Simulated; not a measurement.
GaN:
```
CELL_PARAMETERS angstrom
      2.94047     0.00000     0.00000
     -1.47024     2.54653     0.00000
      0.00000     0.00000     2.65452
ATOMIC_POSITIONS crystal
  Ga 0.00000 0.00000 0.00000
  N  0.66667 0.33333 0.50000
```

Relaxed with PBEsol. Special points in fractions of this cell's reciprocal vectors: Γ (0.000, 0.000, 0.000); M (0.500, 0.000, 0.000); K (0.333, 0.333, 0.000); A (0.000, 0.000, 0.500); L (0.500, 0.000, 0.500); H (0.333, 0.333, 0.500).

Question: List the band energies nearest the Fermi level at these points for DFT-PBEsol with PAW potentials.

Answer: In eV from the Fermi level; about four levels below and three above (degenerate sets whole), none deeper than 8.9 eV; … stands for higher levels left out; points with the same levels are listed once.

| k | below | above |
|---|---|---|
| Γ | -1.25 -0.88 -0.88 | 0.14 … |
| M | -8.80 -2.83 | 0.20 2.67 7.51 |
| K | -7.94 -6.38 | 0.39 7.05 7.38 |
| A | – | 0.06 0.06 5.67 |
| L | -6.25 -5.52 -1.14 -0.58 | 7.43 … |
| H | -5.52 -5.15 -2.57 | 0.26 1.17 … |

Space group P-6m2. The cell is a constructed one: a structure type filled with these elements; neither database checked (COD, Materials Project) lists it. It is not the phase usual at ambient conditions (space group No. 186, 216). The cell was relaxed with PBEsol under the symmetry of its start. At this level the phase is dynamically unstable (imaginary phonons). Spin–orbit coupling is left out wherever it is not named.

Potentials: the earlier of the program's two PAW sets. The files were generated under PBE; for other functionals the program regenerates the frozen cores, and for LDA and PBEsol the local potential too.
